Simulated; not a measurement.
Relaxed GeP3 (space group R-3m):

```
GeP3
1.0
    7.00812     4.04614     6.25953
   -3.50406     2.02307     3.12976
    0.00000    -4.04614     3.12976
Ge P
4 12
Cartesian
  0.00000   0.00000   6.91590
  3.50406   2.02307  10.04566
  0.00000   0.00000   2.47339
  3.50406   2.02307   5.60316
  0.00000  -2.12065   3.69049
  3.50406  -0.09758   6.82026
  0.00000   2.12065   5.69880
  3.50406   4.14372   8.82856
  1.83654   1.06033   3.69049
  5.34060   3.08340   6.82026
 -1.83654  -1.06033   5.69880
  1.66752   0.96274   8.82856
 -1.83654   1.06033   3.69049
  1.66752   3.08340   6.82026
  1.83654  -1.06033   5.69880
  5.34060   0.96274   8.82856
```

The atoms are displaced by Q × the pattern below (from a DFPT mode at L = (0.5, 0.0, 0.0), largest move 1; Q in Å), at fixed cell. (q is in reciprocal vectors of the primitive cell; the cell shown is doubled to hold the pattern.)

```
atom       x       y       z
----  ------  ------  ------
Ge1    0.006  -0.011   0.000
Ge2   -0.006   0.011   0.000
Ge3    0.006  -0.011   0.000
Ge4   -0.006   0.011   0.000
P5     0.492  -0.377  -0.235
P6    -0.492   0.377   0.235
P7     0.492  -0.377  -0.235
P8    -0.492   0.377   0.235
P9    -0.500   0.866   0.000
P10    0.500  -0.866   0.000
P11   -0.500   0.866   0.000
P12    0.500  -0.866   0.000
P13    0.080  -0.615   0.235
P14   -0.080   0.615  -0.235
P15    0.080  -0.615   0.235
P16   -0.080   0.615  -0.235
```

The numbers are results of LDA (plane waves to 420 eV, PAW, scalar-relativistic), not measurements. k mesh 5×9×9 (Γ-centred), Fermi-Dirac smearing 0.05 eV. The energy includes the smearing's −TS. With partly filled bands, energies and forces of such displacements shift with the k mesh and the smearing. GeP3 was relaxed with its symmetry unable to fall. ΔE is measured from the undisplaced structure. The last digit holds for this mesh only.

| Q (Å) | ΔE (meV/cell) |
|---|---|
| -0.2800 | 5322.6 |
| -0.2333 | 3482.4 |
| -0.1867 | 2116.9 |
| -0.1400 | 1140.7 |
| -0.0933 | withheld |
| -0.0467 | 119.8 |
| 0.0000 | 0.0 |
| 0.0467 | 119.8 |
| 0.0933 | withheld |
| 0.1400 | 1140.7 |
| 0.1867 | 2116.9 |
| 0.2333 | 3482.4 |
| 0.2800 | 5322.6 |

Problem. Fit an even polynomial form (powers 2, 4, 6) to the given rows and predict ΔE at Q = 0.0933.

Solution. Least squares on the 11 given rows: ΔE = (54860)·Q² + (170600)·Q⁴ + (-55610)·Q⁶, in meV/cell with Q in Å; root-mean-square residual 0.35 meV/cell. At 0.0933 the fit gives 490.4 meV/cell; the calculation gives 490.2 meV/cell, so the interpolation is off by 0.2 (+0.0 %). The quadratic term alone would give 477.6 meV/cell.

(For displaced atoms, the force is minus the slope of the energy, and its curvature is a force constant, which sets phonon frequencies.)
